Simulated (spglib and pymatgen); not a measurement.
## Ga₂S₃: one structure

```
Ga2S3
1.0
    5.61505    -3.22762     0.00000
    5.61505     3.22762     0.00000
   -3.63457     0.00000     6.04491
Ga S
4 6
Direct
  0.73080   0.86346   0.38035
  0.86346   0.73080   0.88035
  0.35905   0.55281   0.37094
  0.55281   0.35905   0.87094
  0.74862   0.57148   0.49716
  0.57148   0.74862   0.99716
  0.41354   0.23946   0.48814
  0.23946   0.41354   0.98814
  0.90978   0.08900   0.01440
  0.08900   0.90978   0.51440
```

Question: Compute the reciprocal basis b1, b2, b3 (a_i·b_j = 2π δ_ij).

Answer: rows in 1/Å:
```
 0.5595  -0.9733   0.3364
 0.5595   0.9733   0.3364
 0.0000   0.0000   1.0394
```

Zone volume 1.132 Å⁻³.

Question: How many irreducible k-points remain of a Γ-centred 6×6×6 mesh, with time reversal?

Answer: 68 of 216.

The structure is the DFT-relaxed one (GGA, GGA+U or r2SCAN) of Materials Project entry mp-539. Analysis: spglib and pymatgen, 0.01 Å.
